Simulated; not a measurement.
SrZn2Sb2:
```cif
data_Sb2SrZn2
_chemical_formula_sum 'Zn2 Sr1 Sb2'
_space_group_name_H-M_alt 'P-3m1'
_space_group_IT_number 164
_space_group_name_Hall '-P 3 2"'
_cell_length_a 4.55533
_cell_length_b 4.55533
_cell_length_c 7.75535
_cell_angle_alpha 90.000
_cell_angle_beta 90.000
_cell_angle_gamma 120.000
loop_
_atom_site_label
_atom_site_type_symbol
_atom_site_symmetry_multiplicity
_atom_site_Wyckoff_symbol
_atom_site_fract_x
_atom_site_fract_y
_atom_site_fract_z
_atom_site_occupancy
Zn1 Zn 2 d 0.66667 0.33333 0.36547 1
Sr1 Sr 1 a 0.00000 0.00000 0.00000 1
Sb1 Sb 2 d 0.33333 0.66667 0.27042 1
```

Relaxed at zero pressure with PBE (plane waves, PAW).

The volume is lowered by 3 % and shape and atoms relax at that volume. What pressure results, and how do the axes share the change?

1.4 GPa; a -0.9 %, b -0.9 %, c -1.2 %; the energy rises by 3 meV/atom.

Give the new structure.


Space group P-3m1 (No. 164); a = 4.5140 Å, b = 4.5140 Å, c = 7.6610 Å, α = 90.00°, β = 90.00°, γ = 120.00°

| atom | site | symmetry | x | y | z |
|---|---|---|---|---|---|
| Zn | 2d | 3m. | 0.6667 | 0.3333 | 0.3653 |
| Sr | 1a | -3m. | 0.0000 | 0.0000 | 0.0000 |
| Sb | 2d | 3m. | 0.3333 | 0.6667 | 0.2689 |

The phase is kept; no other phase was compared at this pressure.

The workflow started from an entry of the Crystallography Open Database (COD). Whether it is the stable phase at ambient conditions was not checked. The PBE relaxation kept the symmetry of its start; its stability against distortions is not shown here. Spin–orbit coupling is left out wherever it is not named.

Potentials: the later of the program's two PAW sets.
